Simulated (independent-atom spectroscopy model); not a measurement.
## Rb₂WCl₆: electron backscattering and penetration

Material: Rb₂WCl₆, density 3.819 g/cm³ (from a cell in the Crystallography Open Database). Simulated by single-scattering Monte Carlo in a thick homogeneous target (6000 tracks per energy, so values carry statistical noise): Dirac partial-wave elastic cross sections of free atoms and continuous slowing down by the Joy-Luo formula, without straggling or secondary electrons. Tracks are followed down to 3 % of the beam energy or 100 eV, whichever is larger.

Beam tilt 60° from the normal.

```tsv
beam (keV)	backscatter coefficient	mean exit energy / beam energy	depth holding 99 % of tracks (nm)	median deposition depth (nm)	radius holding 90 % of exits (nm)
2	0.49	0.72	62	14	40
25	0.53	0.79	3200	850	1900
50	0.53	0.80	10000	2700	6000
```

Run: 1.8 s of CPU time on 1 thread of Intel(R) Xeon(R) Processor @ 2.60GHz (shared host), peak memory 0.87 GiB.
